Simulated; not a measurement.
CoSi (P2_13), relaxed with PBE (plane waves, PAW): a = 4.431 Å, b = 4.431 Å, c = 4.431 Å, α = 90.00°, β = 90.00°, γ = 90.00°.

| Item | Result |
|---|---|
| ΔH_f (eV/atom) | -0.60 |

Problem. The same phase is relaxed and computed with r²SCAN in the same code. What are the cell and these values now?

Solution. a = b = c = 4.383 Å, α = β = γ = 90.00°.

- ΔH_f (eV/atom) = -0.48

All cells were relaxed under the symmetry of their starts (and spin orders); stability against distortions was not tested throughout. Rows with no word on spin ran without spin polarisation.

Potentials: the earlier of the program's two PAW sets.

The program is a plane-wave DFT code.

Formation energies count from the lowest solids of the elements computed at the same level, not from gases.
